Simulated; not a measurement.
An unnamed-code run. Input:

Unnamed-code input:
```yaml
crystal:
  lattice:
    - [3.2244828369, 0.0, 0.0]
    - [-1.6122414185, 2.7924840509, 0.0]
    - [0.0, 0.0, 12.2582792824]
  atoms:
    - { symbol: Si, position: [0.3333333333, 0.6666666667, 0.75] }
    - { symbol: Si, position: [0.6666666667, 0.3333333333, 0.25] }
    - { symbol: Nb, position: [0.3333333333, 0.6666666667, 0.094069258] }
    - { symbol: Nb, position: [0.6666666667, 0.3333333333, 0.594069258] }
    - { symbol: Nb, position: [0.6666666667, 0.3333333333, 0.905930742] }
    - { symbol: Nb, position: [0.3333333333, 0.6666666667, 0.405930742] }
    - { symbol: N, position: [0.0, 0.0, 0.0] }
    - { symbol: N, position: [0.0, 0.0, 0.5] }
kpoints:
  mp_grid: { grid: [15, 15, 4] }
basis: { xc_grid: 2 }
hamiltonian:
  xc: pbe
  pseudopotentials: { paw: { folder: ./paw }, kind: paw }
scf:
  occupations: { method: gaussian, width: 0.05 }
relax:
  f_tol: 0.01
  max_steps: 60
  cell: { stress_tol: 0.015 }
output: { eigenvalues: true }
```

Output (shortened):

```
Relaxation: its limit of steps is 60 (relax.max_steps)
Pseudopotentials: kind: paw
Pseudopotential: Si, paw, valence charge 4
Pseudopotential: Nb, paw, valence charge 13
Pseudopotential: N, paw, valence charge 5
Functional definition: PBE
Crystal: 8 atoms, lattice volume = 110.377 Å³
Basis set: ecut = 420 eV, 2201 PW (Γ), exchange–correlation on 48×48×180 points (8 copies of the dense FFT grid, shifted against one another)
Bands: 43, of which v1, the nominal top of the filled ones, is band 35 counted from 1 (34 counted from 0)
Symmetry: 24 space group operations
Space group: P63/mmc (ITA 194), of the structure as read, at distance tolerance 4.8e-5 Å
k-points: 81 of 900
Initial density: superposition of atomic densities (chi_scale 0.1, normalization cell, long waves kept (reshape's long-wave potential 0.23 eV rms))
Initial wavefunctions: pseudopotential atomic-orbital guess
Eigensolver: davidson
Functional: x = pbe(κ = 0.804, μ = 0.2195149727645171), c = pbe(β = 0.06672455060314922)
all-band conjugate gradients solve this SCF's bands
SCF 1 converged in 8 iterations: F = -20254.577972 eV  dr2 = 5.81e-8
relax step   1: F+E_penalty+E_count = -20254.57797219 eV  Δ(F+E_penalty+E_count) = +0.000e0 eV  max|allowed force component| = 8.480e-3 eV/Å  Δτ_max = 0.0000 Å  P = -0.044 GPa  Ω = 110.377 Å³  (8 SCF iters, dr2 threshold 1.00e-7 eV, accepted)
density extrapolation: transplant  |δρ|_rms = 4.395e-2 e/Å³  SAD shift = 6.101e-3 e/Å³
Crystal: 8 atoms, lattice volume = 110.433 Å³
Basis set: ecut = 420 eV, 2177 PW (Γ), exchange–correlation on 48×48×180 points (8 copies of the dense FFT grid, shifted against one another)
Initial density: handed on by an earlier stage of this run
Initial wavefunctions: those handed on with the density
the search or the solves at the SCF's close seem to have found levels that the self-consistency loop had missed (the run counts 1) …
SCF 2 converged in 6 iterations: F = -20254.578663 eV  dr2 = 1.10e-9
relax step   2: F+E_penalty+E_count = -20254.57866329 eV  Δ(F+E_penalty+E_count) = -6.911e-4 eV  max|allowed force component| = 3.713e-2 eV/Å  Δτ_max = 0.0017 Å  P = +0.027 GPa  Ω = 110.433 Å³  energy of the carried Pulay correction = -3.449e-5 eV  (6 SCF …
density extrapolation: transplant  |δρ|_rms = 4.398e-2 e/Å³  SAD shift = 3.306e-3 e/Å³
Crystal: 8 atoms, lattice volume = 110.378 Å³
the search or the solves at the SCF's close seem to have found levels that the self-consistency loop had missed (the run counts 1) …
SCF 3 converged in 6 iterations: F = -20254.579046 eV  dr2 = 1.06e-9
relax step   3: F+E_penalty+E_count = -20254.57904649 eV  Δ(F+E_penalty+E_count) = -3.832e-4 eV  max|allowed force component| = 1.425e-3 eV/Å  Δτ_max = 0.0018 Å  P = +0.033 GPa  Ω = 110.378 Å³  energy of the carried Pulay correction = +9.314e-8 eV  (6 SCF …
density extrapolation: transplant  |δρ|_rms = 4.399e-2 e/Å³  SAD shift = 2.983e-4 e/Å³
Crystal: 8 atoms, lattice volume = 110.406 Å³
SCF 4 converged in 6 iterations: F = -20254.579031 eV  dr2 = 6.09e-12
relax step   4: F+E_penalty+E_count = -20254.57903087 eV  Δ(F+E_penalty+E_count) = +1.561e-5 eV  max|allowed force component| = 2.444e-4 eV/Å  Δτ_max = 0.0001 Å  P = -0.018 GPa  Ω = 110.406 Å³  energy of the carried Pulay correction = -1.731e-5 eV  (6 SCF …
density extrapolation: transplant  |δρ|_rms = 4.399e-2 e/Å³  SAD shift = 7.396e-5 e/Å³
Crystal: 8 atoms, lattice volume = 110.397 Å³
SCF 5 converged in 6 iterations: F = -20254.579037 eV  dr2 = 4.72e-13
relax step   5: F+E_penalty+E_count = -20254.57903696 eV  Δ(F+E_penalty+E_count) = -6.090e-6 eV  max|allowed force component| = 1.052e-4 eV/Å  Δτ_max = 0.0000 Å  P =  0.000 GPa  Ω = 110.397 Å³  energy of the carried Pulay correction = -1.172e-5 eV  (6 SCF …
Crystal: 8 atoms, lattice volume = 110.397 Å³
Initial wavefunctions: pseudopotential atomic-orbital guess (no wavefunctions were taken with the density)
SCF 6 converged in 8 iterations: F = -20254.579039 eV  dr2 = 2.13e-16
relax step   6: F+E_penalty+E_count = -20254.57903910 eV  Δ(F+E_penalty+E_count) = -2.138e-6 eV  max|allowed force component| = 1.030e-4 eV/Å  Δτ_max = 0.0000 Å  P =  0.000 GPa  Ω = 110.397 Å³  stress off target by 5.05e-3 GPa  SCF on the basis re-selected at …
SCF converged after 8 iterations
Stability not checked: this state was not tested for a lower state beside it, because too few of the mixer's solves of this state at the end of the SCF gave a …
Free energy (F): -20254.579039 eV
Harris-Foulkes:  -20254.579039 eV  (|F-HF|=3.64e-12)
Internal energy: -20254.575875 eV  (E = F + TS)
E sigma→0 (E₀):  -20254.577457 eV
Entropy (-TS):   -0.003164 eV (-0.396 meV/atom)
Fermi energy:    16.540636 eV
--- Per-component energies (eV) ---
  E_band       = -264.773111
  E_kinetic    = 1834.364076
  E_local      = -4038.099460  (includes V_loc(G=0)·N_el)
  E_nonlocal   = 491.751955
  E_hartree    = 1506.177605
  E_xc         = -898.218000
  E_vxc        = -1053.815207  (∫ρ·V_xc dr)
  E_paw        = -13606.078781  (= ΣΔE_a)
  E_vpaw       = -511.331667  (= ΣTr[D̂ρ^β])
  E_aug_tail   = 0.001981  (compensation charges beyond the density's cutoff)
  E_ewald      = -5544.475251
  E_smearing   = -0.003164  (= −TS)
  E_closure    = 0.000000  (closes the sum)
  Σ components = -20254.579039   (vs F -20254.579039, Δ=0.00e0)
--- Forces (eV/Å), atoms counted from 1 ---
  atom   1  Si     0.00000000     0.00000000     0.00000000
  atom   2  Si     0.00000000     0.00000000     0.00000000
  atom   3  Nb     0.00000000     0.00000000    -0.00010305
  atom   4  Nb     0.00000000     0.00000000    -0.00010305
  atom   5  Nb     0.00000000     0.00000000     0.00010305
  atom   6  Nb     0.00000000     0.00000000     0.00010305
  atom   7  N      0.00000000     0.00000000     0.00000000
  atom   8  N      0.00000000     0.00000000     0.00000000
  max |Σ_I F_I| component: 5.55e-17 eV/Å
--- Stress (GPa, compression-positive) ---
        0.002126       0.000000       0.000000
        0.000000       0.002126       0.000000
        0.000000       0.000000      -0.005055
  P = ⅓ Tr σ = -0.0003 GPa (-0.003 kbar)
  The stress holds the Pulay correction. Without it, at fixed plane waves, as pw.x and ABINIT print it: P = -0.1030 GPa
  The stress includes an estimate of the error left by incomplete SCF convergence (largest component  0.0000 GPa; it does not cover the PAW one-centre terms).
--- Band table (eV; the first three rows and the last of 81) ---
  k-point 0: bands = ["-39.1040", "-39.1024", "-38.9849", "-38.9832", "-15.6245", "-15.5859", "-14.9860", "-14.9860", "-14.9837", "-14.9837", "-14.9266", "-14.8828", "-14.8828", "-14.8826", "-14.8804", "-14.8804", "0.2206", "0.2747", "6.2992", "6.6715", …
  k-point 1: bands = ["-39.1038", "-39.1026", "-38.9847", "-38.9835", "-15.6191", "-15.5918", "-14.9857", "-14.9857", "-14.9840", "-14.9840", "-14.9199", "-14.8888", "-14.8824", "-14.8824", "-14.8807", "-14.8807", "0.2284", "0.2666", "6.3458", "6.6066", …
  k-point 2: bands = ["-39.1032", "-39.1032", "-38.9841", "-38.9841", "-15.6058", "-15.6058", "-14.9849", "-14.9849", "-14.9849", "-14.9849", "-14.9040", "-14.9040", "-14.8816", "-14.8816", "-14.8816", "-14.8816", "0.2474", "0.2474", "6.4674", "6.4674", …
  k-point 80: bands = ["-38.9823", "-38.9823", "-38.9809", "-38.9809", "-15.5062", "-15.5062", "-15.4431", "-15.4431", "-15.4356", "-15.4356", "-15.1566", "-15.1566", "-14.9796", "-14.9796", "-14.9603", "-14.9603", "0.6333", "0.6333", "9.2700", "9.2700", …
  band table: 43 of 43 bands, residual norms ≤ 1.0e-3 eV
--- Relaxed structure (5 steps of the walk, 5 accepted, 1 SCFs on fresh bases) ---
  F+E_penalty+E_count = -20254.57903910 eV   max|allowed force component| = 1.030e-4 eV/Å   (the final SCF, on the basis selected at the relaxed cell)
to start a new deck from the relaxed geometry:
  cell:  # Å, volume = 110.3968 Å³
    - [3.2309963708532212, 2.8925787241288547e-11, 1.093692881186291e-19]
    - [-1.6154981854516612, 2.798124936679754, 0.0]
    - [4.1578117995061214e-19, 0.0, 12.211047115921215]
  atoms:
    - { symbol: Si, position: [0.3333333333333333, 0.6666666666666667, 0.7500000000000001] }
    - { symbol: Si, position: [0.6666666666666665, 0.33333333333333337, 0.25] }
    - { symbol: Nb, position: [0.3333333333333333, 0.6666666666666667, 0.09406592244281485] }
    - { symbol: Nb, position: [0.6666666666666665, 0.33333333333333337, 0.5940659224428148] }
    - { symbol: Nb, position: [0.6666666666666665, 0.33333333333333337, 0.9059340775571852] }
    - { symbol: Nb, position: [0.3333333333333333, 0.6666666666666667, 0.4059340775571852] }
    - { symbol: N, position: [0.0, 0.0, 0.0] }
    - { symbol: N, position: [0.0, 0.0, 0.5] }
```

Cost: very roughly 4 core-minutes on shared cores.

Space group P6_3/mmc. The start of the workflow was typed in or built on a structure type; neither database checked (COD, Materials Project) lists it. Whether it is the stable phase at ambient conditions was not checked. The cell was relaxed with PBE under the symmetry of its start; whether a distortion lowers the energy is not shown. No spin polarisation was allowed. Scalar-relativistic: spin–orbit coupling is off unless named, which matters more the heavier the elements.

Potentials: the earlier of the program's two PAW sets.

The unnamed code is a plane-wave DFT program.
